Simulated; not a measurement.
FeAgO₂:
```cif
data_Ag2Fe2O4
_chemical_formula_sum 'Fe2 Ag2 O4'
_space_group_name_H-M_alt 'P 1'
_space_group_IT_number 1
_cell_length_a 2.81299
_cell_length_b 2.81299
_cell_length_c 12.59224
_cell_angle_alpha 90.000
_cell_angle_beta 90.000
_cell_angle_gamma 120.000
loop_
_space_group_symop_operation_xyz
  'x, y, z'
loop_
_atom_site_label
_atom_site_type_symbol
_atom_site_fract_x
_atom_site_fract_y
_atom_site_fract_z
_atom_site_occupancy
Fe1 Fe 0.00000 0.00000 0.50000 1
Fe2 Fe 0.00000 0.00000 0.00000 1
Ag1 Ag 0.66667 0.33333 0.75000 1
Ag2 Ag 0.33333 0.66667 0.25000 1
O1 O 0.33333 0.66667 0.42114 1
O2 O 0.66667 0.33333 0.57886 1
O3 O 0.66667 0.33333 0.92114 1
O4 O 0.33333 0.66667 0.07886 1
```
The run started spin-polarised and ended ferromagnetic, with low-spin Fe (about 1 μB per Fe).

Relaxed with PBEsol.

Tabulate the valence density and the electron localisation function along the shortest Fe–O contact (1.90 Å), DFT-PBEsol with PAW potentials.



| distance from Fe (Å) | density (e/Å³) | ELF |
|---|---|---|
| 0.19 | 27.54 | 0.84 |
| 0.29 | 20.13 | 0.77 |
| 0.38 | 13.08 | 0.66 |
| 0.48 | 7.67 | 0.51 |
| 0.57 | 4.17 | 0.34 |
| 0.67 | 2.18 | 0.21 |
| 0.76 | 1.18 | 0.13 |
| 0.86 | 0.79 | 0.12 |
| 0.95 | 0.74 | 0.21 |
| 1.05 | 0.86 | 0.46 |
| 1.14 | 1.12 | 0.72 |
| 1.24 | 1.58 | 0.83 |
| 1.33 | 2.36 | 0.83 |
| 1.43 | 3.47 | 0.80 |
| 1.52 | 4.76 | 0.72 |
| 1.62 | 5.97 | 0.58 |
| 1.71 | 6.88 | 0.41 |

The density is the valence pseudo-density with augmentation charge, so density and ELF within about 1 Å of a nucleus are not all-electron values.

Space group P6_3/mmc. The first step of the workflow began from a Materials Project structure, measured or hypothetical; the Crystallography Open Database files this formula in space group No. 194, but the cells were not matched. Whether it is the stable phase at ambient conditions was not checked. The PBEsol relaxation kept the symmetry of its start; its stability against distortions is not shown here. Magnetic state: ferromagnetic, chosen from 4 collinear starts compared on coarse meshes (ties went to the first, and starts can fall back to one state), not a proven ground state. No Hubbard U is applied. All four starts ended with low-spin Fe, and the bond length and profile belong to that state; the real compound has high-spin Fe³⁺ and longer Fe–O bonds.

Potentials: the later of the program's two PAW sets.
